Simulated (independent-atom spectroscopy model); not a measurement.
# Angle-resolved photoemission from 8.6 nm Al on SiC

Model calculation of the angle-resolved photoelectron peak ratio of a uniform film on a substrate, with effective attenuation lengths from TPP-2M inelastic mean free paths (nominal band gaps) corrected for elastic scattering by the single-scattering albedo, Dirac-Hartree-Slater cross sections, magic-angle geometry in the dipole approximation. Angles are from the surface normal. Film Al (2.42 g/cm³) on SiC (3.21 g/cm³), photon energy 1486.7 eV, peaks Al 2s (film) and C 1s (substrate).

Attenuation lengths: 2.87 nm for the film peak in the film, 2.56 nm for the substrate peak in the film and 2.32 nm in the substrate.

The ratio is R = R∞·[1 − exp(−d/(L_f cos θ))]/exp(−d/(L_s cos θ)), with L_f and L_s the first two lengths and R∞ = 1.055 the ratio of the bulk signals, which holds the third.

```
emission angle (°)  film/substrate ratio
                 0                  28.7
                10                  30.2
                20                  35.9
                30                  49.1
                40                  82.3
                45                   119
                50                   193
```
